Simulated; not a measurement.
A distorted cell of LaN (rock salt):

```yaml
crystal:
  lattice:
    - [0.00000, 5.31045, 5.31045]
    - [2.65522, 2.65522, 5.31045]
    - [2.65522, 2.65522, 0.00000]
  atoms:
    - { symbol: La, position: [0.99815, 0.50185, 0.49815] }
    - { symbol: La, position: [0.50185, 0.49815, 0.50185] }
    - { symbol: N, position: [0.98895, 0.01105, 0.98895] }
    - { symbol: N, position: [0.51105, 0.98895, 0.01105] }
```

Computed with PBE (plane waves to 420 eV, PAW, scalar-relativistic). k mesh 15×15×15 (Γ-centred), Fermi-Dirac smearing 0.05 eV. Compression counts positive. With partly filled bands, energies and forces of such displacements shift with the k mesh and the smearing. At this level the bands of LaN touch or barely overlap. LaN is run without spin polarisation. LaN was relaxed with its symmetry unable to fall. The relaxation of LaN began in P3_121 and ended in Fm-3m, before the atoms were displaced.

**Question.** What forces act on the atoms (eV/Å, Cartesian)?

**Answer.** 
```csv
atom,Fx,Fy,Fz
La1,0.000,-0.031,0.000
La2,0.000,0.031,0.000
N3,0.000,-0.012,0.000
N4,0.000,0.012,0.000
```

(A displaced cell: forces are minus the slopes of the energy, force constants its curvatures, and phonons follow from these.)
